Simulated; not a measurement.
An input:

Input:
```yaml
crystal:
  lattice:
    - [-1.8146253513, 1.8146253513, 1.815727723]
    - [1.8146253513, -1.8146253513, 1.815727723]
    - [1.8146253513, 1.8146253513, -1.815727723]
  atoms:
    - { symbol: Hg, position: [0.5, 0.5, 0.0] }
kpoints:
  mp_grid: { grid: [16, 16, 16] }
  band_path:
    path:
      - [[0.0, 0.0, 0.0], [0.0, 0.0, 0.5], [0.25, 0.25, 0.25], [0.0, 0.5, 0.0], [0.0, 0.0, 0.0], [0.5, 0.5, -0.5], [0.4996965302, 0.5003034698, -0.4996965302]]  # Γ-X-P-N-Γ-M-S
      - [[-0.4996965302, 0.4996965302, 0.4996965302], [0.0, 0.0, 0.0]]  # S_0-Γ
      - [[0.0, 0.0, 0.5], [-0.4993930604, 0.4993930604, 0.5]]  # X-R
      - [[0.5, 0.5, -0.4993930604], [0.5, 0.5, -0.5]]  # G-M
    npoints: 12
basis: { xc_grid: 2 }
hamiltonian:
  xc: pbesol
  pseudopotentials: { kind: paw }
scf:
  n_extra_bands: 8
  convergence: { dr2_threshold: 0.0000000001 }
  occupations: { method: gaussian, width: 0.1 }
checkpoint: { write: metal.run }
output:
  forces: true
  stress: true
  eigenvalues: true
  cutoff_correction: 700 eV
  dos:
    e_range: [-15.0, 12.0]
    de: 0.05
    nscf_kmesh: { grid: [24, 24, 24] }
    projected: { site_lists: { cell: [Hg] } }
```

Problem. How many symmetry operations and irreducible k-points will the run report?

Solution. 16 operations, 349 of 4096 k-points.

Problem. With a cutoff of 420 eV, how many plane waves at Γ?

Solution. 459.

It took very roughly 26 core-seconds on shared server cores.

Space group Im-3m (bcc (W type)) to a loose tolerance; the cell as run is very slightly tetragonal, I4/mmm, and the counts above are for that group. The workflow started from a Materials Project entry (that database holds measured and hypothetical structures alike); the Crystallography Open Database copy checked does not list it. It is not the usual solid phase (space group No. 166). The cell was relaxed with PBEsol under the symmetry of its start; whether a distortion lowers the energy is not shown. The substance is a gas or liquid at ambient conditions. Point labels and valley counts follow the cell and symmetry of the run, lower than the named group. Spin–orbit coupling is left out wherever it is not named.

Potentials: the later of the program's two PAW sets.

The program is a plane-wave DFT code.
